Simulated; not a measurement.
Mg$_{2}$Rh:
```yaml
crystal:
  lattice:
    - [-1.58453, 1.58453, 5.01424]
    - [1.58453, -1.58453, 5.01424]
    - [1.58453, 1.58453, -5.01424]
  atoms:
    - { symbol: Mg, position: [0.64341, 0.64341, 0.00000] }
    - { symbol: Mg, position: [0.35659, 0.35659, 0.00000] }
    - { symbol: Rh, position: [0.00000, 0.00000, 0.00000] }
```

Relaxed with PBEsol. Special points in fractions of this cell's reciprocal vectors: Γ (0.000, 0.000, 0.000); X (0.000, 0.000, 0.500); P (0.250, 0.250, 0.250); N (0.000, 0.500, 0.000); M (0.500, 0.500, -0.500); S (0.275, 0.725, -0.275); S0 (-0.275, 0.275, 0.275); R (-0.050, 0.050, 0.500); G (0.500, 0.500, -0.050).

Problem. List the band energies nearest the Fermi level at these points for PBEsol in a plane-wave PAW code.

Solution. In eV from the Fermi level; about four levels below and three above (degenerate sets whole), none deeper than 8.9 eV; points with the same levels are listed once.

| k | below | above |
|---|---|---|
| Γ | -1.16 -1.16 -0.79 -0.62 | 1.34 7.29 8.55 8.55 |
| X | -2.79 -2.45 -1.56 -0.07 | 0.21 1.42 2.21 |
| P | -3.86 -2.64 -2.64 -1.57 | 0.21 0.53 0.53 |
| N | -2.08 -1.61 -1.01 -0.37 | 0.68 2.80 5.41 |
| M | -2.11 -1.12 -1.12 -0.62 | 5.78 7.16 7.16 |
| S | -1.79 -1.59 -1.22 -1.01 | 0.68 3.81 5.37 |
| R | -2.85 -2.43 -1.57 -0.42 | 0.55 0.91 1.39 |

Space group I4/mmm (MoSi2 or CaC2 type). The first step of the workflow began from a Materials Project structure, measured or hypothetical; the Crystallography Open Database copy checked does not list it. Whether it is the stable phase at ambient conditions was not checked. Symmetry was held in the PBEsol relaxation; whether a distortion lowers the energy is not shown. The run is not spin-polarised. Scalar-relativistic: spin–orbit coupling is off unless named, which matters more the heavier the elements.

Potentials: the later of the program's two PAW sets.
